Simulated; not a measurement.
AlN (rock salt, space group No. 225), PBEsol in a plane-wave PAW code: ε∞ = 5.17, cell volume 16.55 Å³. Infrared-active transverse modes:

```
ω_TO (cm⁻¹)  oscillator strength S_xx (e²/amu)
-----------  ---------------------------------
463.0                                   0.9564
```

Compute the static dielectric constant.

Each mode adds (4.921e7/V) S/ω²: 13.27. So ε0 = 18.4.

What LO frequency does the Lyddane–Sachs–Teller relation give?

ω_LO = ω_TO √(ε0/ε∞) = 874 cm⁻¹.

Space group Fm-3m (rock salt). This is a known high-pressure phase of the composition, computed here at zero pressure and temperature. The PBEsol relaxation kept the symmetry of its start; phonons on a q-mesh show no instability. The volume moved by -16 % from the start of the relaxation.

Potentials: the later of the program's two PAW sets.
